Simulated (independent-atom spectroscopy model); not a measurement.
# Bi₂Te₂WO₁₀: electron backscattering and penetration

Material: Bi₂Te₂WO₁₀, density 7.477 g/cm³ (from a DFT-relaxed cell). Monte Carlo simulation with 6000 electron tracks, free-atom Dirac elastic cross sections and the Joy-Luo stopping power; no straggling, secondaries or channelling.

Input settings:

```yaml
task: "sem"
elements: ["Bi", "Te", "W", "O"]
counts: [2, 2, 1, 10]
density: 7.477   # g/cm^3
beam_energy: [10, 15, 25]   # keV
tilt: 60   # deg
```

Beam tilt 60° from the normal.

```
beam (keV)  backscatter coefficient  mean exit energy / beam energy  depth holding 99 % of tracks (nm)  median deposition depth (nm)  radius holding 90 % of exits (nm)
        10                     0.56                            0.79                                400                            99                                230
        15                     0.58                            0.80                                760                           190                                440
        25                     0.59                            0.82                               1700                           430                                950
```

Run: 1.2 s of CPU time on 1 thread of Intel(R) Xeon(R) Processor @ 2.60GHz (shared host), peak memory 0.87 GiB.
